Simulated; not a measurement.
SiSe₂ in space group Ibam (No. 72; Se on 8j, Si on 4a) is relaxed with the unnamed program at the PBE level (PAW). What lattice parameters of the conventional cell result?

a = 6.622 Å, b = 11.254 Å, c = 5.933 Å.

Give the free coordinates with the occupied sites.

In one choice of origin and axes:

```json
[
 {"atom": "Se", "site": "8j", "symmetry": "..m", "x": "0.1890", "y": "0.1099", "z": "0.0000"},
 {"atom": "Si", "site": "4a", "symmetry": "222", "x": "0.0000", "y": "0.0000", "z": "0.2500"}
]
```

Is it a metal or does it have a gap at this level?

A gap of 2.21 eV, indirect.

The cell was relaxed with PBE under the symmetry of its start. The volume lies over 15 % above that of the usual cell of this phase: another minimum, or an error of the functional. A crystal of weakly bound chains computed without a dispersion correction: the cell and the soft elastic constants depend strongly on that. Scalar-relativistic: spin–orbit coupling is off unless named, which matters more the heavier the elements.

Potentials: the later of the program's two PAW sets.
